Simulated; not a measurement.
Te₂Pd:
```
Te2Pd
1.0
    1.94428     1.12253     5.63449
   -1.94428     1.12253     5.63449
    0.00000    -2.24507     5.63449
Pd Te
1 2
Direct
  0.00000   0.00000   0.00000
  0.24918   0.24918   0.24918
  0.75082   0.75082   0.75082
```

Relaxed with LDA. Special points in fractions of this cell's reciprocal vectors: Γ (0.000, 0.000, 0.000); T (0.500, 0.500, 0.500); H2 (0.807, 0.193, 0.500); H0 (0.500, -0.193, 0.193); L (0.500, 0.000, 0.000); S0 (0.347, -0.347, 0.000); S2 (0.653, 0.000, 0.347); F (0.500, 0.000, 0.500).

List the band energies nearest the Fermi level at these points for LDA in a plane-wave PAW code.

In eV from the Fermi level; about four levels below and three above (degenerate sets whole), none deeper than 8.9 eV; points with the same levels are listed once.

```json
[
 {"k": "Γ", "below": "-5.07 -5.07 -3.56 -3.56 -2.49", "above": "0.37 0.37 1.46"},
 {"k": "T", "below": "-2.21 -1.24 -0.26 -0.26", "above": "2.08 2.08 4.71"},
 {"k": "H2", "below": "-3.26 -2.87 -2.00 -1.55", "above": "0.20 1.02 5.43"},
 {"k": "L", "below": "-3.14 -2.49 -2.45 -1.67", "above": "0.36 0.76 4.23"},
 {"k": "S0", "below": "-3.28 -2.93 -2.17 -1.44", "above": "0.05 1.02 5.01"},
 {"k": "F", "below": "-3.23 -2.86 -2.41 -1.07", "above": "2.21 2.24 2.75"}
]
```

Space group R-3m. A made-up cell: these elements were put on the sites of a structure type; neither database checked (COD, Materials Project) lists it. COD files the formula under space group No. 164, so this cell is another polymorph or a model. Its standing as an ambient phase is unchecked. Symmetry was held in the LDA relaxation; of distortions, only those at the zone centre were tested. The run is not spin-polarised. A crystal of weakly bound layers computed without a dispersion correction: the cell and the soft elastic constants depend strongly on that. Spin–orbit coupling is left out wherever it is not named.

Potentials: the earlier of the program's two PAW sets. The files were generated under PBE; for other functionals the program regenerates the frozen cores, and for LDA and PBEsol the local potential too.
